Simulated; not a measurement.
# InGaAs2 and its competing phases

Method: DFT PBE, scalar-relativistic, plane waves, PAW. All cells share a 420 eV cutoff and Γ-centred k meshes spaced at most about 0.3 Å⁻¹ (about 0.25 or finer for metals, 2π included). No spin polarisation.

Energies over the elements count from the elements' standard structures at the same level, with no fitted energy shifts.

All energies are static (0 K, no zero-point motion). The reference form of As is held partly by dispersion forces, which this level lacks.

The competitors are the elements and 9 reference phases of this chemical system (from databases or known types, among them Ga3As, GaAs, In2GaAs3, In3As, In3Ga, InAs, InGa, InGa3), relaxed at the same level; other known phases may be missing.

The candidate was reached from: random cell.

Space group P6mm (No. 183). a = 4.715 Å, b = 4.715 Å, c = 5.794 Å, α = 90.00°, β = 90.00°, γ = 120.00°
| atom | site | symmetry | x | y | z |
| --- | --- | --- | --- | --- | --- |
| In | 1a | 6mm | 0.0000 | 0.0000 | 0.5856 |
| Ga | 1a | 6mm | 0.0000 | 0.0000 | 0.0734 |
| As | 2b | 3m. | 0.3333 | 0.6667 | 0.2868 |

The lowest competing mixture at this composition:

```json
{"phase": "GaAs", "space group": "F-43m (No. 216)", "source": "COD", "share of atoms": "0.5000", "ΔE_f (eV/atom)": "-0.352"}
{"phase": "InAs", "space group": "F-43m (No. 216)", "source": "COD", "share of atoms": "0.5000", "ΔE_f (eV/atom)": "-0.244"}
```

Question: What are the hull's energy here, the candidate's formation energy and its margin?

Answer: The hull lies at -0.298 eV/atom, the weighted sum of the last column. The candidate has 0.282 eV/atom, which is 0.58 eV/atom above it. The candidate matches no cell in the subsets of the Crystallography Open Database and the Materials Project at hand. The margin is far too high for a likely synthesis.
